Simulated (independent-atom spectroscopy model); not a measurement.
X-ray reflectivity of LiF / BaTiO₃ / V / Si

Simulated: specular X-ray reflectivity by Parratt recursion with Névot-Croce roughness and Henke factors; no beam divergence or background; θ is the grazing angle of incidence, not 2θ. Photon energy 8047.8 eV; layers from the top.

| layer | density (g/cm³) | thickness (nm) | roughness of its top (nm) |
| --- | --- | --- | --- |
| LiF | 2.56 | 18.3 | 0.96 |
| BaTiO₃ | 5.33 | 34 | 0.21 |
| V | 6.07 | 40.8 | 0.42 |
| Si | 2.33 | substrate | 0.33 |

```
θ (°)  log₁₀ R
 0.06     0.00
 0.07     0.00
 0.08     0.00
 0.09     0.00
  0.1     0.00
 0.11     0.00
 0.12     0.00
 0.13     0.00
 0.14     0.00
 0.15     0.00
 0.16     0.00
 0.17    -0.01
 0.18    -0.01
 0.19    -0.01
  0.2    -0.01
 0.21    -0.01
 0.22    -0.02
 0.23    -0.03
 0.24    -0.04
 0.25    -0.08
 0.26    -0.14
 0.27    -0.26
 0.28    -0.39
 0.29    -0.43
  0.3    -0.42
 0.31    -0.46
 0.32    -0.56
 0.33    -0.64
 0.34    -0.68
 0.35    -0.86
 0.36    -1.10
 0.37    -1.33
 0.38    -1.30
 0.39    -1.41
  0.4    -1.73
 0.41    -1.93
 0.42    -2.16
 0.43    -2.59
 0.44    -3.19
 0.45    -3.46
```

The reflectivity stays below one half from 0.28° on. Away from its ends the grid shows 1 minimum deeper than 0.02 in log₁₀ R, and log₁₀ R is -3.5 at 0.45°.
